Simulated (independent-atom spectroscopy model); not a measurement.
# X-ray reflectivity of Nb₂O₅ / SrTiO₃

Calculated: specular X-ray reflectivity by Parratt recursion with Névot-Croce roughness and Henke factors; no beam divergence or background; θ is the grazing angle of incidence, not 2θ. Photon energy 8047.8 eV; layers from the top.

| layer | density (g/cm³) | thickness (nm) | roughness of its top (nm) |
| --- | --- | --- | --- |
| Nb₂O₅ | 4.32 | 5.05 | 0.47 |
| SrTiO₃ | 5.12 | substrate | 0.34 |

```csv
θ (°),log₁₀ R
0.1,-0.01
0.15,-0.02
0.2,-0.03
0.25,-0.05
0.3,-0.14
0.35,-0.99
0.4,-1.55
0.45,-1.95
0.5,-2.25
0.55,-2.45
0.6,-2.58
0.65,-2.68
0.7,-2.76
0.75,-2.83
0.8,-2.92
0.85,-3.01
0.9,-3.12
0.95,-3.23
1,-3.36
1.05,-3.51
1.1,-3.66
1.15,-3.83
1.2,-4.00
1.25,-4.17
1.3,-4.32
1.35,-4.43
1.4,-4.50
1.45,-4.53
1.5,-4.54
1.55,-4.55
1.6,-4.57
1.65,-4.60
1.7,-4.65
1.75,-4.71
1.8,-4.79
1.85,-4.89
1.9,-5.01
1.95,-5.15
2,-5.31
2.05,-5.48
2.1,-5.66
2.15,-5.84
2.2,-5.97
2.25,-6.04
2.3,-6.04
2.35,-6.02
2.4,-5.99
2.45,-5.97
2.5,-5.98
2.55,-6.00
```

The reflectivity stays below one half from 0.35° on. Away from its ends the grid shows 1 minimum deeper than 0.02 in log₁₀ R, and log₁₀ R is -6.0 at 2.55°.
